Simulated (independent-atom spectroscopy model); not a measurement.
# Microprobe k-ratios of Mg₂H₆Os

Material: Mg₂H₆Os, density 5.568 g/cm³ (from a DFT-relaxed cell). k-ratios are calculated against notional pure-element standards by Monte Carlo with 8000 tracks; absorption is included, secondary fluorescence is not, and H to Be give no line.

Beam 10 keV at normal incidence, take-off angle 52.5°.

| line | mass share (%) | k-ratio | k / mass fraction | escaping fraction | mean depth (nm) |
| --- | --- | --- | --- | --- | --- |
| Mg Kα | 19.9 | 0.221 | 1.11 | 0.82 | 140 |
| Os Mα | 77.7 | 0.648 | 0.83 | 0.89 | 130 |

Run: 0.29 s of CPU time on 1 thread of Intel(R) Xeon(R) Processor @ 2.60GHz (shared host), peak memory 0.87 GiB. The time includes the standards where they had not yet been cached.
